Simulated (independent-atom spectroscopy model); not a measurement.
## X-ray reflectivity of Cu / Rh / Cr / C / GaAs

Calculated: specular X-ray reflectivity by Parratt recursion with Névot-Croce roughness and Henke factors; no beam divergence or background; θ is the grazing angle of incidence, not 2θ. Photon energy 6930.3 eV; layers from the top.

```tsv
layer	density (g/cm³)	thickness (nm)	roughness of its top (nm)
Cu	8.7	30.9	0.2
Rh	11.64	3.83	0.65
Cr	6.81	3.06	0.7
C	2.19	7.56	0.26
GaAs	5.32	substrate	0.29
```

| θ (°) | log₁₀ R |
| --- | --- |
| 0.08 | 0.00 |
| 0.11 | -0.01 |
| 0.14 | -0.01 |
| 0.17 | -0.01 |
| 0.2 | -0.01 |
| 0.23 | -0.01 |
| 0.26 | -0.02 |
| 0.29 | -0.02 |
| 0.32 | -0.02 |
| 0.35 | -0.03 |
| 0.38 | -0.04 |
| 0.41 | -0.05 |
| 0.44 | -0.07 |
| 0.47 | -0.24 |
| 0.5 | -0.43 |
| 0.53 | -0.81 |
| 0.56 | -1.04 |
| 0.59 | -0.76 |
| 0.62 | -1.45 |
| 0.65 | -1.85 |
| 0.68 | -1.17 |
| 0.71 | -1.30 |
| 0.74 | -2.31 |
| 0.77 | -1.98 |
| 0.8 | -1.51 |
| 0.83 | -1.73 |
| 0.86 | -2.67 |
| 0.89 | -2.34 |
| 0.92 | -2.12 |
| 0.95 | -2.26 |
| 0.98 | -2.27 |
| 1.01 | -2.42 |
| 1.04 | -3.14 |
| 1.07 | -2.54 |
| 1.1 | -2.19 |
| 1.13 | -2.38 |
| 1.16 | -3.48 |
| 1.19 | -2.88 |
| 1.22 | -2.45 |
| 1.25 | -2.59 |

The reflectivity stays below one half from 0.5° on. Away from its ends the grid shows 6 minima deeper than 0.02 in log₁₀ R, and log₁₀ R is -2.6 at 1.25°. Above the critical angle this step would barely resolve the fastest fringes.
